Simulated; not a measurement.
A run. Input:

Input:
```yaml
crystal:
  lattice:
    - [0.0, 3.7929658356, 3.7929658356]
    - [3.7929658356, 0.0, 3.7929658356]
    - [3.7929658356, 3.7929658356, 0.0]
  atoms:
    - { symbol: Hf, position: [0.0, 0.0, 0.0] }
    - { symbol: Hf, position: [0.25, 0.25, 0.25] }
    - { symbol: W, position: [0.625, 0.625, 0.625] }
    - { symbol: W, position: [0.125, 0.625, 0.625] }
    - { symbol: W, position: [0.625, 0.625, 0.125] }
    - { symbol: W, position: [0.625, 0.125, 0.625] }
kpoints:
  mp_grid: { grid: [9, 9, 9] }
  band_path:
    path:
      - [[0.0, 0.0, 0.0], [0.5, 0.0, 0.5], [0.625, 0.25, 0.625]]  # Γ-X-U
      - [[0.375, 0.375, 0.75], [0.0, 0.0, 0.0], [0.5, 0.5, 0.5], [0.5, 0.25, 0.75], [0.5, 0.0, 0.5]]  # K-Γ-L-W-X
    npoints: 18
hamiltonian:
  xc: r2scan
  pseudopotentials: { kind: paw }
scf:
  n_extra_bands: 12
  convergence: { dr2_threshold: 0.0000000001 }
  occupations: { method: gaussian, width: 0.1 }
checkpoint: { write: metal.run }
output:
  forces: true
  stress: true
  eigenvalues: true
  cutoff_correction: 700 eV
  dos:
    e_range: [-15.0, 12.0]
    de: 0.05
    nscf_kmesh: { grid: [14, 14, 14] }
    projected: { site_lists: { cell: [Hf, W] } }
```

Output (shortened):

```
Pseudopotential: Hf, paw, valence charge 26
Pseudopotential: W, paw, valence charge 14
Functional definition: r2SCAN
Crystal: 6 atoms, lattice volume = 109.136 Å³
Basis set: ecut = 500 eV, 2733 PW (Γ), exchange–correlation on 160×160×160 points (64 copies of the dense FFT grid, shifted against one another)
Bands: 66, of which v1, the nominal top of the filled ones, is band 54 counted from 1 (53 counted from 0)
Symmetry: 48 space group operations
Space group: Fd-3m (ITA 227), of the structure as read, at distance tolerance 4.8e-5 Å
k-points: 35 of 729
SCF iter   1: F=—  HF=-73056.262840 eV  |F-HF|=—  |Δ(HF+E_count)|=         —  Δρ=7.70e-3  dr2=5.22e-2  dr2_τ=2.47e-1  ethr=1.77e-3  ⟨swp⟩=5.0  Hψ=8639  notcnv=0  defer=17
preconditioner: auto → Kerker (q_TF=auto, 2.724 Å⁻¹)
SCF iter   2: F=—  HF=-73056.323169 eV  |F-HF|=—  |Δ(HF+E_count)|=   6.03e-2  Δρ=4.14e-3  dr2=2.35e-2  dr2_τ=2.33e-3  ethr=4.83e-5  ⟨swp⟩=2.1  Hψ=4469  notcnv=0  defer=18
SCF iter   3: F=—  HF=-73056.323362 eV  |F-HF|=—  |Δ(HF+E_count)|=   1.93e-4  Δρ=2.67e-3  dr2=6.01e-3  dr2_τ=6.65e-4  ethr=2.18e-5  ⟨swp⟩=2.0  Hψ=3155  notcnv=0  defer=18
SCF iter   4: F=—  HF=-73056.325616 eV  |F-HF|=—  |Δ(HF+E_count)|=   2.25e-3  Δρ=1.05e-3  dr2=1.03e-3  dr2_τ=9.63e-5  ethr=5.56e-6  ⟨swp⟩=2.0  Hψ=2615  notcnv=0  defer=18
SCF iter   5: F=—  HF=-73056.325933 eV  |F-HF|=—  |Δ(HF+E_count)|=   3.17e-4  Δρ=1.81e-4  dr2=2.88e-5  dr2_τ=1.43e-6  ethr=9.57e-7  ⟨swp⟩=2.0  Hψ=2700  notcnv=0  defer=18
SCF iter   6: F=—  HF=-73056.325941 eV  |F-HF|=—  |Δ(HF+E_count)|=   8.92e-6  Δρ=3.07e-5  dr2=1.62e-6  dr2_τ=5.18e-8  ethr=2.66e-8  ⟨swp⟩=2.0  Hψ=3893  notcnv=0  defer=18
SCF iter   7: F=—  HF=-73056.325943 eV  |F-HF|=—  |Δ(HF+E_count)|=   1.94e-6  Δρ=9.10e-6  dr2=1.42e-7  dr2_τ=2.43e-8  ethr=1.50e-9  ⟨swp⟩=2.0  Hψ=3818  notcnv=0  defer=18
SCF iter   8: F=—  HF=-73056.325943 eV  |F-HF|=—  |Δ(HF+E_count)|=   3.65e-9  Δρ=3.25e-6  dr2=1.24e-8  dr2_τ=5.99e-10  ethr=1.31e-10  ⟨swp⟩=2.0  Hψ=3531  notcnv=0  defer=18
SCF iter  11: F=-73056.325943 eV  HF=-73056.325943 eV  |F-HF|=1.46e-11  |Δ(HF+E_count)|=    0.00e0  Δρ=2.58e-8  dr2=6.63e-13  dr2_τ=8.09e-14  ethr=1.00e-12  ⟨swp⟩=4.8  Hψ=7609  notcnv=0
SCF 1 converged in 11 iterations: F = -73056.325943 eV  dr2 = 6.63e-13
NSCF: frozen V_eff on 110 k-points
NSCF: frozen V_eff on 104 k-points
SCF converged after 11 iterations
Free energy (F): -73056.325943 eV
Harris-Foulkes:  -73056.325943 eV  (|F-HF|=1.46e-11)
Internal energy: -73056.313375 eV  (E = F + TS)
E sigma→0 (E₀):  -73056.319659 eV
Entropy (-TS):   -0.012569 eV (-2.095 meV/atom)
Estimated correction to a cutoff of 700 eV: -0.016198 eV
Fermi energy:    20.603590 eV
--- Per-component energies (eV) ---
  E_band       = -353.168423
  E_kinetic    = 2644.040803
  E_local      = -12997.768191  (includes V_loc(G=0)·N_el)
  E_nonlocal   = -2490.543188
  E_hartree    = 5859.950408
  E_xc         = -1560.868383
  E_vxc        = -1623.400572  (∫ρ·V_xc dr)
  E_paw        = -48275.926499  (= ΣΔE_a)
  E_vpaw       = 2312.118856  (= ΣTr[D̂ρ^β])
  E_aug_tail   = -0.000197  (compensation charges beyond the density's cutoff)
  E_vtau       = 82.483333  (kinetic-family band-sum trace: ∫τ·v_τ [+ j·A + Jᵃ·Aᵃ] dr)
  E_ewald      = -16233.489378
  E_core_change = -1.708751  (= ΣΔE_core)
  E_smearing   = -0.012569  (= −TS)
  E_closure    =  0.000000  (closes the sum)
  Σ components = -73056.325943   (vs F -73056.325943, Δ=0.00e0)
  [band-id]    e_kinetic+e_local+e_nonlocal+2·e_hartree+e_vxc+e_vpaw+e_augmentation_tail+e_vtau = -353.168339   (vs E_band -353.168423, Δ=8.37e-5)
--- Forces (eV/Å), atoms counted from 1 ---
  atom   1  Hf     0.00000000     0.00000000     0.00000000
  atom   2  Hf     0.00000000     0.00000000     0.00000000
  atom   3  W      0.00000000     0.00000000     0.00000000
  atom   4  W      0.00000000     0.00000000     0.00000000
  atom   5  W      0.00000000     0.00000000     0.00000000
  atom   6  W      0.00000000     0.00000000     0.00000000
  max |Σ_I F_I| component: 1.16e-17 eV/Å
--- Stress (GPa, compression-positive) ---
       -0.010095       0.000000       0.000000
        0.000000      -0.010095       0.000000
        0.000000       0.000000      -0.010095
  P = ⅓ Tr σ = -0.0101 GPa (-0.101 kbar)
--- Band table (eV; the first three rows and the last of 35) ---
  k-point 0: bands = ["-54.7872", "-54.6169", "-54.6169", "-54.6169", "-42.6581", "-42.6318", "-19.5423", "-18.7679", "-18.7679", "-18.7679", "-18.5253", "-18.5253", "-17.8996", "-17.8996", "-17.8996", "-17.6783", "-17.6783", "-17.6783", "-10.7147", …
  k-point 1: bands = ["-54.7834", "-54.6208", "-54.6169", "-54.6169", "-42.6576", "-42.6324", "-19.5100", "-18.7587", "-18.7528", "-18.7528", "-18.5181", "-18.5181", "-17.9181", "-17.9181", "-17.8996", "-17.7278", "-17.6850", "-17.6850", "-10.7152", …
  k-point 2: bands = ["-54.7730", "-54.6315", "-54.6169", "-54.6169", "-42.6560", "-42.6340", "-19.4239", "-18.7255", "-18.7159", "-18.7159", "-18.4904", "-18.4904", "-17.9762", "-17.9762", "-17.8995", "-17.8674", "-17.6987", "-17.6987", "-10.7165", …
  k-point 34: bands = ["-54.7139", "-54.6912", "-54.6169", "-54.6169", "-42.6469", "-42.6433", "-18.9626", "-18.8042", "-18.5574", "-18.5133", "-18.3868", "-18.3592", "-18.2406", "-18.2261", "-18.0801", "-18.0047", "-17.8425", "-17.8062", "-10.7431", …
```

Cost: around 2.1 core-minutes (rough) on shared cores.

The workflow started from a Materials Project entry (that database holds measured and hypothetical structures alike); the Crystallography Open Database files this formula in space group No. 227, but the cells were not matched. Whether it is the stable phase at ambient conditions was not checked. Symmetry was held in the r²SCAN relaxation; its stability against distortions is not shown here. No spin polarisation was allowed. Scalar-relativistic: spin–orbit coupling is off unless named, which matters more the heavier the elements.

Potentials: the later of the program's two PAW sets.

The program is a plane-wave DFT code.
